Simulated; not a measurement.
## fluorite-structured ThH2

Computed with an electronic-structure code (plane waves, PAW, 420 eV cutoff): PBEsol, scalar-relativistic, no spin polarisation, Γ-centred 10×10×10 mesh, 0.05 eV Gaussian smearing. The datasets are the program's generated set soft_2.

```
Th H
1.0
     0.00000    2.71532    2.71532
     2.71532    0.00000    2.71532
     2.71532    2.71532    0.00000
Th H
1 2
Direct
  0.00000 0.00000 0.00000
  0.25000 0.25000 0.25000
  0.75000 0.75000 0.75000
```

The start was a prototype's sites filled with these elements. The Crystallography Open Database lists the compound in space group I4/mmm, so this is a trial structure.

The cell is relaxed to zero pressure at this level.

The cell has space group Fm-3m (read at 0.01 Å). In it the stress is -0.09, -0.09, -0.09, 0.00, 0.00, 0.00 GPa and the largest force component 0.000 eV/Å. Each change below starts from this cell, without further relaxation. Stress is in GPa, positive in compression, in the order xx, yy, zz, yz, xz, xy; energies are counted from the cell above and are free energies with the smearing's entropy, which match forces and stress in a metal.

Task: What happens when atom 3 (H) is moved by 0.12 Å along x?

Result: The energy changes by 26.0 meV per cell, and the force on it along the shift is -0.428 eV/Å (−F/u = 3.57 eV/Å²). Stress: 0.04, 0.13, 0.13, 2.00, 0.00, 0.00.
```
atom  Fx (eV/Å)     Fy     Fz
 Th1      0.399  0.000  0.000
  H2      0.030  0.000  0.000
  H3     -0.428  0.000  0.000
```
In a harmonic crystal the energy would rise by −½F·u = ½ × 3.57 × 0.12² eV = 25.7 meV, which matches.

Task: What stress follows from an engineering strain of -1 % in xz, atoms carried along?

Result: -0.08, -0.11, -0.08, 0.00, -0.14, 0.00 GPa; the energy changes by -0.2 meV per cell.
```tsv
atom	Fx (eV/Å)	Fy	Fz
Th1	0.000	0.000	0.000
H2	0.000	0.043	0.000
H3	0.000	-0.043	0.000
```
The stress changes with the wrong sign for a stable crystal (a clamped-atom constant of about -13.9 GPa), so the cell is unstable against this strain on this mesh; in a metal a finer mesh can change the sign.

Spin–orbit coupling, which matters for such heavy elements, is left out.

Run times: 3 timed runs behind this (PBEsol single point; inputs of 3 atoms) took 2.9 to 4 s of wall time each, on 4 threads (processor not recorded). The program was a development build.
